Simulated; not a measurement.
Input file for the program:

Input:
```yaml
crystal:
  lattice:
    - [3.606245, 0.0, 0.0]
    - [0.0, 3.606245, 0.0]
    - [0.0, 0.0, 31.0]
  periodic: [true, true, false]
  atoms:
    - { symbol: Zr, position: [0.0, 0.0, 0.5] }
    - { symbol: O, position: [0.5, 0.0, 0.541129] }
    - { symbol: O, position: [0.0, 0.5, 0.458871] }
kpoints:
  mp_grid: { grid: [8, 8, 1] }
hamiltonian:
  xc: r2scan
  dispersion: d4
  pseudopotentials: { kind: paw }
scf:
  occupations: { method: gaussian, width: 0.05 }
relax:
  f_tol: 0.02
  max_steps: 150
  cell: {}
output:
  eigenvalues: true
```

Output (shortened):

```
Pseudopotential: Zr, paw, valence charge 12
Pseudopotential: O, paw, valence charge 6
Functional definition: r2SCAN
Crystal: 3 atoms, lattice volume = 403.155 Å³
Basis set: ecut = 500 eV, 10329 PW (Γ), exchange–correlation on 108×108×960 points (64 copies of the dense FFT grid, shifted against one another)
Bands: 16, of which v1, the nominal top of the filled ones, is band 12 counted from 1 (11 counted from 0)
Symmetry: 8 space group operations
Space group: P-4m2 (ITA 115), of the structure as read, at distance tolerance 7.4e-5 Å
k-points: 15 of 64
SCF 1 converged in 8 iterations: F = -5334.306606 eV  dr2 = 6.07e-8
relax step   1: F+E_penalty+E_count = -5334.30660583 eV  Δ(F+E_penalty+E_count) = +0.000e0 eV  max|allowed force component| = 4.597e0 eV/Å  Δτ_max = 0.0000 Å  P = -11.434 N/m  Ω = 403.155 Å³  fix = [c, alpha, beta]  reactions: c +0.000 N/m  (8 SCF iters, dr2 …
Crystal: 3 atoms, lattice volume = 397.522 Å³
Basis set: ecut = 500 eV, 10209 PW (Γ), exchange–correlation on 108×108×960 points (64 copies of the dense FFT grid, shifted against one another)
SCF 2 converged in 7 iterations: F = -5335.868073 eV  dr2 = 2.97e-7
relax step   2: F+E_penalty+E_count = -5335.86807261 eV  Δ(F+E_penalty+E_count) = -1.561e0 eV  max|allowed force component| = 2.556e0 eV/Å  Δτ_max = 0.1988 Å  P = -8.389 N/m  Ω = 397.522 Å³  energy of the carried Pulay correction = +3.109e-4 eV  fix = [c, …
Crystal: 3 atoms, lattice volume = 377.885 Å³
Basis set: ecut = 500 eV, 9569 PW (Γ), exchange–correlation on 108×108×960 points (64 copies of the dense FFT grid, shifted against one another)
SCF 3 converged in 7 iterations: F = -5336.430003 eV  dr2 = 6.19e-8
relax step   3: F+E_penalty+E_count = -5336.43000288 eV  Δ(F+E_penalty+E_count) = -5.619e-1 eV  max|allowed force component| = 7.126e-1 eV/Å  Δτ_max = 0.1979 Å  P = +1.768 N/m  Ω = 377.885 Å³  energy of the carried Pulay correction = +1.430e-3 eV  fix = [c, …
Crystal: 3 atoms, lattice volume = 379.625 Å³
Basis set: ecut = 500 eV, 9649 PW (Γ), exchange–correlation on 108×108×960 points (64 copies of the dense FFT grid, shifted against one another)
SCF 4 converged in 6 iterations: F = -5336.462431 eV  dr2 = 1.68e-7
relax step   4: F+E_penalty+E_count = -5336.46243059 eV  Δ(F+E_penalty+E_count) = -3.243e-2 eV  max|allowed force component| = 6.650e-2 eV/Å  Δτ_max = 0.0482 Å  P = -0.790 N/m  Ω = 379.625 Å³  energy of the carried Pulay correction = +1.328e-3 eV  fix = [c, …
Crystal: 3 atoms, lattice volume = 376.648 Å³
Basis set: ecut = 500 eV, 9553 PW (Γ), exchange–correlation on 108×108×960 points (64 copies of the dense FFT grid, shifted against one another)
SCF 5 converged in 5 iterations: F = -5336.465545 eV  dr2 = 1.72e-7
relax step   5: F+E_penalty+E_count = -5336.46554550 eV  Δ(F+E_penalty+E_count) = -3.115e-3 eV  max|allowed force component| = 2.067e-3 eV/Å  Δτ_max = 0.0040 Å  P = -0.274 N/m  Ω = 376.648 Å³  energy of the carried Pulay correction = +1.502e-3 eV  fix = [c, …
Crystal: 3 atoms, lattice volume = 374.136 Å³
Basis set: ecut = 500 eV, 9449 PW (Γ), exchange–correlation on 108×108×960 points (64 copies of the dense FFT grid, shifted against one another)
SCF 6 converged in 6 iterations: F = -5336.466423 eV  dr2 = 1.96e-8
relax step   6: F+E_penalty+E_count = -5336.46642257 eV  Δ(F+E_penalty+E_count) = -8.771e-4 eV  max|allowed force component| = 5.629e-3 eV/Å  Δτ_max = 0.0071 Å  P = +0.009 N/m  Ω = 374.136 Å³  energy of the carried Pulay correction = +1.650e-3 eV  fix = [c, …
Crystal: 3 atoms, lattice volume = 374.136 Å³
SCF 7 converged in 6 iterations: F = -5336.464370 eV  dr2 = 1.41e-11
relax step   7: F+E_penalty+E_count = -5336.46436981 eV  Δ(F+E_penalty+E_count) = +2.053e-3 eV  max|allowed force component| = 5.897e-3 eV/Å  Δτ_max = 0.0000 Å  P = +0.020 N/m  Ω = 374.136 Å³  fix = [c, alpha, beta]  reactions: c +0.000 N/m  stress off target …
SCF converged after 6 iterations
Free energy (F): -5336.464370 eV
Harris-Foulkes:  -5336.464370 eV  (|F-HF|=5.46e-12)
Internal energy: -5336.464370 eV  (E = F + TS)
E sigma→0 (E₀):  -5336.464370 eV
Fermi energy:    -5.414133 eV
--- Per-component energies (eV) ---
  E_band       = -520.359464
  E_kinetic    = 686.138506
  E_local      = -31051.970294  (includes V_loc(G=0)·N_el)
  E_nonlocal   = 171.014425
  E_hartree    = 15112.365182
  E_xc         = -303.047599
  E_vxc        = -424.562302  (∫ρ·V_xc dr)
  E_paw        = -3289.697115  (= ΣΔE_a)
  E_vpaw       = -152.962991  (= ΣTr[D̂ρ^β])
  E_aug_tail   = 0.002038  (compensation charges beyond the density's cutoff)
  E_vtau       = 27.250565  (kinetic-family band-sum trace: ∫τ·v_τ [+ j·A + Jᵃ·Aᵃ] dr)
  E_ewald      = 13339.043304
  E_disp       = -0.084193  (pairwise vdW)
  E_core_change = -0.228623  (= ΣΔE_core)
  E_smearing   =  0.000000  (= −TS)
  E_closure    =  0.000000  (closes the sum)
  Σ components = -5336.464370   (vs F -5336.464370, Δ=0.00e0)
--- Forces (eV/Å), atoms counted from 1 ---
  atom   1  Zr     0.00000000     0.00000000     0.00000000
  atom   2  O      0.00000000     0.00000000     0.00589690
  atom   3  O      0.00000000     0.00000000    -0.00589690
  max |Σ_I F_I| component: 7.60e-17 eV/Å
--- 2D stress c σ (N/m, compression-positive) ---
        0.019575       0.000000       0.000000
        0.000000       0.019575       0.000000
        0.000000       0.000000       0.000000
  P = ½ c Tr σ = 0.0196 N/m
--- Band table (eV; the first three rows and the last of 15) ---
  k-point 0: bands = ["-55.9766", "-33.7185", "-33.3005", "-33.3005", "-24.5619", "-24.0525", "-10.1808", "-10.1808", "-10.0431", "-9.9828", "-7.8612", "-7.8612", "-2.3168", "-1.7701 (-1.7701°)", "-0.4521", "-0.3335"]
  k-point 1: bands = ["-55.9721", "-33.7239", "-33.3943", "-33.2965", "-24.4697", "-23.9868", "-10.4749", "-10.1539", "-9.9523", "-9.5459", "-8.0242", "-8.0081", "-2.0532", "-1.6469 (-1.6469°)", "-0.5980", "-0.2190"]
  k-point 2: bands = ["-55.9614", "-33.7946", "-33.5493", "-33.2867", "-24.3280", "-23.7687", "-10.5344", "-10.0828", "-9.8334", "-8.9238", "-8.4183", "-8.3452", "-1.8419", "-1.3500", "-0.8066", "-0.0081"]
  k-point 14: bands = ["-55.9158", "-34.0126", "-34.0126", "-33.4521", "-23.3367", "-23.3367", "-10.8603", "-9.7209", "-9.6449", "-8.1300", "-8.0404", "-8.0404", "-2.9670", "-2.9670", "-2.3570", "0.1835"]
  ° read free of the cell's end (the report's vacuum.weakly_bound_levels)
--- Relaxed structure (6 steps of the walk, 6 accepted, 1 SCFs on fresh bases) ---
  F+E_penalty+E_count = -5336.46436981 eV   max|allowed force component| = 5.897e-3 eV/Å   (the final SCF, on the basis selected at the relaxed cell)
  cell:  # Å, volume = 374.1356 Å³
    - [3.4740309779722094, 0.0, -3.944467160546359e-128]
    - [0.0, 3.4740309779722094, 0.0]
    - [-3.3907425029895953e-127, 0.0, 31.0]
  atoms:
    - { symbol: Zr, position: [0.0, -8.236092143148846e-84, 0.5] }
    - { symbol: O, position: [0.5, 2.8011599556856804e-162, 0.5302436541719423] }
    - { symbol: O, position: [0.0, 0.5, 0.4697563458280576] }
```

Cost: around 3 core-minutes (rough) on shared cores.

The layer was typed in or built on a layer type; whether it exists free-standing was not checked. Symmetry was held in the r²SCAN+D4 relaxation; its stability against distortions is not shown here. No spin polarisation was allowed. Scalar-relativistic: spin–orbit coupling is off unless named, which matters more the heavier the elements.

Potentials: the later of the program's two PAW sets.

The program is a plane-wave DFT code.
